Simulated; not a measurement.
AgI:
```cif
data_Ag4I4
_chemical_formula_sum 'Ag4 I4'
_space_group_name_H-M_alt 'F-43m'
_space_group_IT_number 216
_space_group_name_Hall 'F -4 2 3'
_cell_length_a 6.57648
_cell_length_b 6.57648
_cell_length_c 6.57648
_cell_angle_alpha 90.000
_cell_angle_beta 90.000
_cell_angle_gamma 90.000
loop_
_atom_site_label
_atom_site_type_symbol
_atom_site_symmetry_multiplicity
_atom_site_Wyckoff_symbol
_atom_site_fract_x
_atom_site_fract_y
_atom_site_fract_z
_atom_site_occupancy
Ag1 Ag 4 a 0.00000 0.00000 0.00000 1
I1 I 4 d 0.75000 0.75000 0.75000 1
```
(The calculation used a cell of 2 atoms; values per cell refer to that cell.)

Relaxed with r²SCAN. Independent-particle spectrum: no excitons, no local fields, no scissors shift; 0.1 eV broadening; ε₁ of the summed bands alone.

Tabulate the dielectric function from the unnamed program at the r²SCAN level (PAW).



| E (eV) | ε₁ xx | ε₂ xx |
|---|---|---|
| 0.0 | 4.73 | 0.00 |
| 0.5 | 4.77 | 0.00 |
| 1.0 | 4.89 | 0.00 |
| 1.5 | 5.16 | 0.00 |
| 2.0 | 5.70 | 0.56 |
| 2.5 | 5.60 | 0.91 |
| 3.0 | 5.77 | 1.14 |
| 3.5 | 6.23 | 1.61 |
| 4.0 | 6.03 | 3.58 |
| 4.5 | 4.99 | 2.94 |
| 5.0 | 5.54 | 2.72 |
| 5.5 | 7.66 | 3.82 |
| 6.0 | 2.75 | 6.45 |
| 6.5 | 3.92 | 4.73 |
| 7.0 | 2.37 | 7.34 |
| 7.5 | -0.91 | 7.17 |
| 8.0 | -0.82 | 6.38 |
| 8.5 | -2.43 | 3.72 |
| 9.0 | -1.40 | 2.12 |
| 9.5 | -0.23 | 2.33 |
| 10.0 | -1.02 | 2.10 |
| 10.5 | -0.44 | 1.90 |
| 11.0 | -0.79 | 1.87 |
| 11.5 | -0.62 | 1.14 |
| 12.0 | -0.32 | 1.10 |

From ε at 3.8 eV (xx: 6.71 + 2.43i), find n, k, the normal reflectivity and the absorption coefficient.

n = 2.63, k = 0.462, R = 21 %, α = 2kE/ħc = 180000 cm⁻¹.

With all bands, ε∞ without local fields is 4.90. DFPT, with local fields, gives 4.63.

The cell was relaxed with r²SCAN under the symmetry of its start; phonons on a q-mesh show no instability. The run is not spin-polarised. Spin–orbit coupling is left out wherever it is not named.

Potentials: the later of the program's two PAW sets.
